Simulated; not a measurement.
In PBE in a plane-wave PAW code, Ti in the diamond structure (Fd-3m) relaxes to a = 6.029 Å. Ti has 4 nearest neighbours from 2.61 Å (tetrahedral).

Electronic character: metallic (no gap). The magnetic state found is ferromagnetic.

The bulk modulus is 22.7 GPa.

The start of the workflow was typed in or built on a structure type; neither database checked (COD, Materials Project) lists it. It is not the phase usual at ambient conditions (space group No. 194). The cell was relaxed with PBE under the symmetry of its start; whether a distortion lowers the energy is not shown. The final state is ferromagnetic, chosen from 4 collinear starts compared on coarse meshes (ties went to the first, and starts can fall back to one state), not a proven ground state.

Potentials: the later of the program's two PAW sets.
